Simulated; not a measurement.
CaF2 (fluorite), relaxed and computed with several functionals (plane waves, PAW). Much of their spread follows the volume that each gives.

```csv
functional,V (Å³/atom),B₀ by P(V) fit (GPa)
PBE,13.95,77.5
r²SCAN,13.42,?
HSE06,13.63,83.3
PBEsol,13.27,86.4
LDA,12.59,101
```

Task: Fit a straight line to ln B₀ against ln V and predict the withheld value.

Result: Least squares on the 4 shown rows: ln B₀ = -2.52 × ln V + (10.992), with a scatter of 1 %. For r²SCAN this gives 85.5. The run itself gave 89.5, outside the scatter: the line misses something about this case.

All cells were relaxed under the symmetry of their starts (and spin orders); stability against distortions was not tested throughout.

Potentials: the earlier of the program's two PAW sets. The files were generated under PBE; for other functionals the program regenerates the frozen cores, and for LDA and PBEsol the local potential too.

The program is a plane-wave DFT code.
